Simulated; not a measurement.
Input:

MoRu$_{3}$:
```
MoRu3
1.0
    3.80911     0.00000     0.00000
    0.00000     3.80911     0.00000
    0.00000     0.00000     3.80911
Ru Mo
3 1
Direct
  0.00000   0.50000   0.50000
  0.50000   0.50000   0.00000
  0.50000   0.00000   0.50000
  0.00000   0.00000   0.00000
```

This is the PBEsol-relaxed structure.

Question: All from PBEsol (plane waves, PAW), unless another level is named. Predict the Hill bulk and shear moduli.

Answer: 326 and 176 GPa.

Question: Predict the elastic constants (relaxed ions, GPa).

Answer: C11 = 477, C12 = 250, C44 = 237.

Space group Pm-3m (Cu3Au type). The cell is a constructed one: a structure type filled with these elements; neither database checked (COD, Materials Project) lists it. Its standing as an ambient phase is unchecked. Symmetry was held in the PBEsol relaxation; whether a distortion lowers the energy is not shown. The run is not spin-polarised. As this level gives no gap, shear constants depend on the k-mesh and smearing (Fermi–Dirac, 0.1 eV here).

Potentials: the earlier of the program's two PAW sets. The files were generated under PBE; for other functionals the program regenerates the frozen cores, and for LDA and PBEsol the local potential too.
